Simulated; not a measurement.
This cell of TiPbO3 (cubic perovskite) is off equilibrium:

```
CELL_PARAMETERS angstrom
      3.81897     0.00000     0.00000
      0.00000     3.81897     0.00000
      0.00000     0.00000     3.81897
ATOMIC_POSITIONS crystal
  Pb 0.00000 0.00000 0.00000
  Ti 0.50000 0.50000 0.50000
  O  0.00000 0.50000 0.50000
  O  0.50000 0.50000 0.00000
  O  0.50000 0.00000 0.50000
```

The numbers are results of PBEsol (plane waves to 420 eV, PAW, scalar-relativistic), not measurements. k mesh 9×9×9 (Γ-centred), Fermi-Dirac smearing 0.05 eV. The energy includes the smearing's −TS. Stress and pressure are positive under compression. Spin-orbit coupling is left out, though Pb is heavy. The PAW data are the program's earlier set. This is a high-temperature form of TiPbO3. TiPbO3 is run without spin polarisation. TiPbO3 was relaxed with its symmetry unable to fall.

Problem. What is the stress tensor (GPa)?

Solution. 
```
   17.7      0.0      0.0
    0.0     17.7      0.0
    0.0      0.0     17.7
```
The pressure, a third of the trace, is 17.7 GPa.

Problem. It is the relaxed cell scaled evenly to V/V₀ = 0.925, atoms relaxed where free. What is its energy relative to the relaxed cell?

Solution. 46.5 meV/atom.

(A scan under strain: stresses follow from slopes of the energy per volume, elastic moduli from its curvatures.)
